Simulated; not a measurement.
A run. Input:

Input:
```yaml
crystal:
  lattice:
    - [6.2201527971, 0.0, 0.0]
    - [0.0, 11.9816316304, 0.0]
    - [0.0, 0.0, 7.2490995113]
  atoms:
    - { symbol: Zn, position: [0.8654996082, 0.4047216586, 0.3915049198] }
    - { symbol: Zn, position: [0.1345003918, 0.5952783414, 0.6084950802] }
    - { symbol: Zn, position: [0.6345003918, 0.5952783414, 0.8915049198] }
    - { symbol: Zn, position: [0.3654996082, 0.4047216586, 0.1084950802] }
    - { symbol: Zn, position: [0.3654996082, 0.0952783414, 0.6084950802] }
    - { symbol: Zn, position: [0.6345003918, 0.9047216586, 0.3915049198] }
    - { symbol: Zn, position: [0.1345003918, 0.9047216586, 0.1084950802] }
    - { symbol: Zn, position: [0.8654996082, 0.0952783414, 0.8915049198] }
    - { symbol: Se, position: [0.8903455223, 0.3575121879, 0.9561455222] }
    - { symbol: Se, position: [0.1096544777, 0.6424878121, 0.0438544778] }
    - { symbol: Se, position: [0.6096544777, 0.6424878121, 0.4561455222] }
    - { symbol: Se, position: [0.3903455223, 0.3575121879, 0.5438544778] }
    - { symbol: Se, position: [0.3903455223, 0.1424878121, 0.0438544778] }
    - { symbol: Se, position: [0.6096544777, 0.8575121879, 0.9561455222] }
    - { symbol: Se, position: [0.1096544777, 0.8575121879, 0.5438544778] }
    - { symbol: Se, position: [0.8903455223, 0.1424878121, 0.4561455222] }
    - { symbol: O, position: [0.0187926733, 0.0932948354, 0.6530979315] }
    - { symbol: O, position: [0.9812073267, 0.9067051646, 0.3469020685] }
    - { symbol: O, position: [0.4812073267, 0.9067051646, 0.1530979315] }
    - { symbol: O, position: [0.5187926733, 0.0932948354, 0.8469020685] }
    - { symbol: O, position: [0.5187926733, 0.4067051646, 0.3469020685] }
    - { symbol: O, position: [0.4812073267, 0.5932948354, 0.6530979315] }
    - { symbol: O, position: [0.9812073267, 0.5932948354, 0.8469020685] }
    - { symbol: O, position: [0.0187926733, 0.4067051646, 0.1530979315] }
    - { symbol: O, position: [0.6585566781, 0.0653912111, 0.470975234] }
    - { symbol: O, position: [0.3414433219, 0.9346087889, 0.529024766] }
    - { symbol: O, position: [0.8414433219, 0.9346087889, 0.970975234] }
    - { symbol: O, position: [0.1585566781, 0.0653912111, 0.029024766] }
    - { symbol: O, position: [0.1585566781, 0.4346087889, 0.529024766] }
    - { symbol: O, position: [0.8414433219, 0.5653912111, 0.470975234] }
    - { symbol: O, position: [0.3414433219, 0.5653912111, 0.029024766] }
    - { symbol: O, position: [0.6585566781, 0.4346087889, 0.970975234] }
    - { symbol: O, position: [0.800749995, 0.2329196375, 0.0334410819] }
    - { symbol: O, position: [0.199250005, 0.7670803625, 0.9665589181] }
    - { symbol: O, position: [0.699250005, 0.7670803625, 0.5334410819] }
    - { symbol: O, position: [0.300749995, 0.2329196375, 0.4665589181] }
    - { symbol: O, position: [0.300749995, 0.2670803625, 0.9665589181] }
    - { symbol: O, position: [0.699250005, 0.7329196375, 0.0334410819] }
    - { symbol: O, position: [0.199250005, 0.7329196375, 0.4665589181] }
    - { symbol: O, position: [0.800749995, 0.2670803625, 0.5334410819] }
kpoints:
  mp_grid: { grid: [5, 3, 4] }
hamiltonian:
  xc: r2scan
  pseudopotentials: { kind: paw }
scf:
  occupations: { method: gaussian, width: 0.01 }
relax:
  f_tol: 0.01
  max_steps: 60
  cell: { stress_tol: 0.015 }
output: { eigenvalues: true }
```

Output (shortened):

```
Pseudopotential: Zn, paw, valence charge 12
Pseudopotential: Se, paw, valence charge 16
Pseudopotential: O, paw, valence charge 6
Functional definition: r2SCAN
Crystal: 40 atoms, lattice volume = 540.258 Å³
Basis set: ecut = 500 eV, 13747 PW (Γ), exchange–correlation on 192×360×216 points (64 copies of the dense FFT grid, shifted against one another)
Bands: 224, of which v1, the nominal top of the filled ones, is band 184 counted from 1 (183 counted from 0)
Symmetry: 8 space group operations
Space group: Pbca (ITA 61), of the structure as read, at distance tolerance 8.1e-5 Å
k-points: 18 of 60
SCF 1 converged in 10 iterations: F = -84061.689156 eV  dr2 = 2.00e-8
relax step   1: F+E_penalty+E_count = -84061.68915600 eV  Δ(F+E_penalty+E_count) = +0.000e0 eV  max|allowed force component| = 9.447e-3 eV/Å  Δτ_max = 0.0000 Å  P = +0.014 GPa  Ω = 540.258 Å³  (10 SCF iters, dr2 threshold 1.00e-7 eV, accepted)
Crystal: 40 atoms, lattice volume = 540.255 Å³
SCF 2 converged in 7 iterations: F = -84061.689219 eV  dr2 = 9.03e-10
relax step   2: F+E_penalty+E_count = -84061.68921908 eV  Δ(F+E_penalty+E_count) = -6.308e-5 eV  max|allowed force component| = 7.266e-3 eV/Å  Δτ_max = 0.0011 Å  P = +0.006 GPa  Ω = 540.255 Å³  energy of the carried Pulay correction = +7.480e-7 eV  (7 SCF …
Crystal: 40 atoms, lattice volume = 540.298 Å³
SCF 3 converged in 7 iterations: F = -84061.689248 eV  dr2 = 7.90e-10
relax step   3: F+E_penalty+E_count = -84061.68924822 eV  Δ(F+E_penalty+E_count) = -2.914e-5 eV  max|allowed force component| = 3.278e-3 eV/Å  Δτ_max = 0.0009 Å  P = -0.005 GPa  Ω = 540.298 Å³  energy of the carried Pulay correction = -2.216e-5 eV  (7 SCF …
Crystal: 40 atoms, lattice volume = 540.340 Å³
SCF 4 converged in 9 iterations: F = -84061.689161 eV  dr2 = 2.84e-10
relax step   4: F+E_penalty+E_count = -84061.68916081 eV  Δ(F+E_penalty+E_count) = +8.741e-5 eV  max|allowed force component| = 8.635e-3 eV/Å  Δτ_max = 0.0036 Å  P = +0.018 GPa  Ω = 540.340 Å³  energy of the carried Pulay correction = -4.420e-5 eV  (9 SCF …
Crystal: 40 atoms, lattice volume = 540.326 Å³
SCF 5 converged in 10 iterations: F = -84061.689277 eV  dr2 = 2.63e-11
relax step   5: F+E_penalty+E_count = -84061.68927665 eV  Δ(F+E_penalty+E_count) = -2.843e-5 eV  max|allowed force component| = 1.309e-3 eV/Å  Δτ_max = 0.0015 Å  P = -0.001 GPa  Ω = 540.326 Å³  energy of the carried Pulay correction = -3.668e-5 eV  (10 SCF iters, accepted)
Crystal: 40 atoms, lattice volume = 540.326 Å³
SCF 6 converged in 4 iterations: F = -84061.689317 eV  dr2 = 7.33e-12
relax step   6: F+E_penalty+E_count = -84061.68931680 eV  Δ(F+E_penalty+E_count) = -4.015e-5 eV  max|allowed force component| = 1.309e-3 eV/Å  Δτ_max = 0.0000 Å  P = -0.001 GPa  Ω = 540.326 Å³  stress off target by 3.17e-3 GPa  SCF on the basis re-selected at …
SCF converged after 4 iterations
Stability not checked: this state was not tested for a lower state beside it, because too few of the mixer's solves of this state at the end of the SCF gave a …
Free energy (F): -84061.689317 eV
Harris-Foulkes:  -84061.689317 eV  (|F-HF|=2.91e-11)
Internal energy: -84061.689317 eV  (E = F + TS)
E sigma→0 (E₀):  -84061.689317 eV
Fermi energy:    7.619902 eV
--- Per-component energies (eV) ---
  E_band       = -3899.810034
  E_kinetic    = 6199.803185
  E_local      = -45368.971042  (includes V_loc(G=0)·N_el)
  E_nonlocal   = 1447.035936
  E_hartree    = 20023.902122
  E_xc         = -3507.402221
  E_vxc        = -3778.939747  (∫ρ·V_xc dr)
  E_paw        = -34136.137961  (= ΣΔE_a)
  E_vpaw       = -2679.102149  (= ΣTr[D̂ρ^β])
  E_aug_tail   = 0.022099  (compensation charges beyond the density's cutoff)
  E_vtau       = 232.537729  (kinetic-family band-sum trace: ∫τ·v_τ [+ j·A + Jᵃ·Aᵃ] dr)
  E_ewald      = -28703.595741
  E_core_change = -16.345694  (= ΣΔE_core)
  E_smearing   =  0.000000  (= −TS)
  E_closure    = 0.000000  (closes the sum)
  Σ components = -84061.689317   (vs F -84061.689317, Δ=0.00e0)
--- Forces (eV/Å), atoms counted from 1 ---
  atom   1  Zn     0.00022743     0.00022790    -0.00074711
  atom   2  Zn    -0.00022743    -0.00022790     0.00074711
  atom   3  Zn    -0.00022743    -0.00022790    -0.00074711
  atom   4  Zn     0.00022743     0.00022790     0.00074711
  atom   5  Zn     0.00022743    -0.00022790     0.00074711
  atom   6  Zn    -0.00022743     0.00022790    -0.00074711
  atom   7  Zn    -0.00022743     0.00022790     0.00074711
  atom   8  Zn     0.00022743    -0.00022790    -0.00074711
  atom   9  Se     0.00047522     0.00041699    -0.00032508
  atom  10  Se    -0.00047522    -0.00041699     0.00032508
  atom  11  Se    -0.00047522    -0.00041699    -0.00032508
  atom  12  Se     0.00047522     0.00041699     0.00032508
  atom  13  Se     0.00047522    -0.00041699     0.00032508
  atom  14  Se    -0.00047522     0.00041699    -0.00032508
  atom  15  Se    -0.00047522     0.00041699     0.00032508
  atom  16  Se     0.00047522    -0.00041699    -0.00032508
  atom  17  O     -0.00055217     0.00026505     0.00130865
  atom  18  O      0.00055217    -0.00026505    -0.00130865
  atom  19  O      0.00055217    -0.00026505     0.00130865
  atom  20  O     -0.00055217     0.00026505    -0.00130865
  atom  21  O     -0.00055217    -0.00026505    -0.00130865
  atom  22  O      0.00055217     0.00026505     0.00130865
  atom  23  O      0.00055217     0.00026505    -0.00130865
  atom  24  O     -0.00055217    -0.00026505     0.00130865
  atom  25  O     -0.00018631     0.00037080    -0.00005312
  atom  26  O      0.00018631    -0.00037080     0.00005312
  atom  27  O      0.00018631    -0.00037080    -0.00005312
  atom  28  O     -0.00018631     0.00037080     0.00005312
  atom  29  O     -0.00018631    -0.00037080     0.00005312
  atom  30  O      0.00018631     0.00037080    -0.00005312
  atom  31  O      0.00018631     0.00037080     0.00005312
  atom  32  O     -0.00018631    -0.00037080    -0.00005312
  atom  33  O     -0.00038683     0.00048488     0.00075224
  atom  34  O      0.00038683    -0.00048488    -0.00075224
  atom  35  O      0.00038683    -0.00048488     0.00075224
  atom  36  O     -0.00038683     0.00048488    -0.00075224
  atom  37  O     -0.00038683    -0.00048488    -0.00075224
  atom  38  O      0.00038683     0.00048488     0.00075224
  atom  39  O      0.00038683     0.00048488    -0.00075224
  atom  40  O     -0.00038683    -0.00048488     0.00075224
  max |Σ_I F_I| component: 3.79e-19 eV/Å
--- Stress (GPa, compression-positive) ---
        0.001625       0.000000       0.000000
        0.000000      -0.003167       0.000000
        0.000000       0.000000      -0.001247
  P = ⅓ Tr σ = -0.0009 GPa (-0.009 kbar)
--- Band table (eV; the first three rows and the last of 18) ---
  k-point 0: bands = ["-44.4943", "-44.4943", "-44.4942", "-44.4942", "-44.4942", "-44.4942", "-44.4941", "-44.4941", "-44.4903", "-44.4903", "-44.4902", "-44.4902", "-44.4902", "-44.4902", "-44.4902", "-44.4902", "-44.3559", "-44.3559", "-44.3559", …
  k-point 1: bands = ["-44.4943", "-44.4943", "-44.4942", "-44.4942", "-44.4942", "-44.4942", "-44.4941", "-44.4941", "-44.4903", "-44.4903", "-44.4902", "-44.4902", "-44.4902", "-44.4902", "-44.4902", "-44.4902", "-44.3559", "-44.3559", "-44.3559", …
  k-point 2: bands = ["-44.4943", "-44.4943", "-44.4942", "-44.4942", "-44.4942", "-44.4942", "-44.4941", "-44.4941", "-44.4903", "-44.4903", "-44.4902", "-44.4902", "-44.4902", "-44.4902", "-44.4902", "-44.4902", "-44.3559", "-44.3559", "-44.3559", …
  k-point 17: bands = ["-44.4942", "-44.4942", "-44.4942", "-44.4942", "-44.4941", "-44.4941", "-44.4941", "-44.4941", "-44.4902", "-44.4902", "-44.4902", "-44.4902", "-44.4902", "-44.4902", "-44.4902", "-44.4902", "-44.3559", "-44.3559", "-44.3559", …
--- Relaxed structure (5 steps of the walk, 4 accepted, 1 SCFs on fresh bases) ---
  F+E_penalty+E_count = -84061.68931680 eV   max|allowed force component| = 1.309e-3 eV/Å   (the final SCF, on the basis selected at the relaxed cell)
  cell:  # Å, volume = 540.3259 Å³
    - [6.22199756372566, 0.0, 0.0]
    - [0.0, 11.983123614589552, 0.0]
    - [0.0, 0.0, 7.24696052653462]
  atoms:
    - { symbol: Zn, position: [0.8656488889794278, 0.40466999885865196, 0.39168575530589383] }
    - { symbol: Zn, position: [0.13435111102057207, 0.5953300011413482, 0.6083142446941063] }
    - { symbol: Zn, position: [0.6343511110205721, 0.5953300011413482, 0.8916857553058939] }
    - { symbol: Zn, position: [0.3656488889794279, 0.40466999885865196, 0.10831424469410622] }
    - { symbol: Zn, position: [0.3656488889794279, 0.09533000114134813, 0.6083142446941063] }
    - { symbol: Zn, position: [0.6343511110205721, 0.9046699988586518, 0.39168575530589383] }
    - { symbol: Zn, position: [0.13435111102057207, 0.9046699988586518, 0.10831424469410622] }
    - { symbol: Zn, position: [0.8656488889794278, 0.09533000114134813, 0.8916857553058939] }
    - { symbol: Se, position: [0.8902430511519694, 0.3575149975889632, 0.9560460866108889] }
    - { symbol: Se, position: [0.10975694884803053, 0.6424850024110369, 0.04395391338911122] }
    - { symbol: Se, position: [0.6097569488480307, 0.6424850024110369, 0.45604608661088886] }
    - { symbol: Se, position: [0.39024305115196944, 0.3575149975889632, 0.5439539133891111] }
    - { symbol: Se, position: [0.39024305115196944, 0.14248500241103682, 0.04395391338911122] }
    - { symbol: Se, position: [0.6097569488480307, 0.8575149975889632, 0.9560460866108889] }
    - { symbol: Se, position: [0.10975694884803053, 0.8575149975889632, 0.5439539133891111] }
    - { symbol: Se, position: [0.8902430511519694, 0.14248500241103682, 0.45604608661088886] }
    - { symbol: O, position: [0.01849519449390757, 0.09326685583155567, 0.652976385077178] }
    - { symbol: O, position: [0.9815048055060924, 0.9067331441684444, 0.34702361492282174] }
    - { symbol: O, position: [0.4815048055060925, 0.9067331441684444, 0.15297638507717817] }
    - { symbol: O, position: [0.5184951944939075, 0.09326685583155567, 0.8470236149228221] }
    - { symbol: O, position: [0.5184951944939075, 0.40673314416844436, 0.34702361492282174] }
    - { symbol: O, position: [0.4815048055060925, 0.5932668558315558, 0.652976385077178] }
    - { symbol: O, position: [0.9815048055060924, 0.5932668558315558, 0.8470236149228221] }
    - { symbol: O, position: [0.01849519449390757, 0.40673314416844436, 0.15297638507717817] }
    - { symbol: O, position: [0.6584774155581187, 0.0653780700311513, 0.4707502361317272] }
    - { symbol: O, position: [0.3415225844418813, 0.9346219299688486, 0.5292497638682729] }
    - { symbol: O, position: [0.8415225844418814, 0.9346219299688486, 0.9707502361317273] }
    - { symbol: O, position: [0.15847741555811865, 0.0653780700311513, 0.029249763868272875] }
    - { symbol: O, position: [0.15847741555811865, 0.43462192996884874, 0.5292497638682729] }
    - { symbol: O, position: [0.8415225844418814, 0.5653780700311514, 0.4707502361317272] }
    - { symbol: O, position: [0.3415225844418813, 0.5653780700311514, 0.029249763868272875] }
    - { symbol: O, position: [0.6584774155581187, 0.43462192996884874, 0.9707502361317273] }
    - { symbol: O, position: [0.8004482831556504, 0.23294516611522265, 0.03331949317747965] }
    - { symbol: O, position: [0.1995517168443497, 0.7670548338847775, 0.9666805068225205] }
    - { symbol: O, position: [0.6995517168443497, 0.7670548338847775, 0.5333194931774796] }
    - { symbol: O, position: [0.3004482831556503, 0.23294516611522265, 0.4666805068225204] }
    - { symbol: O, position: [0.3004482831556503, 0.26705483388477746, 0.9666805068225205] }
    - { symbol: O, position: [0.6995517168443497, 0.7329451661152229, 0.03331949317747965] }
    - { symbol: O, position: [0.1995517168443497, 0.7329451661152229, 0.4666805068225204] }
    - { symbol: O, position: [0.8004482831556504, 0.26705483388477746, 0.5333194931774796] }
```

Cost: very roughly 20 core-minutes on shared cores.

The first step of the workflow began from a Materials Project structure, measured or hypothetical; the Crystallography Open Database files this formula in space group No. 61, but the cells were not matched. Whether it is the stable phase at ambient conditions was not checked. Symmetry was held in the r²SCAN relaxation; whether a distortion lowers the energy is not shown. Scalar-relativistic: spin–orbit coupling is off unless named, which matters more the heavier the elements.

Potentials: the later of the program's two PAW sets.

The program is a plane-wave DFT code.
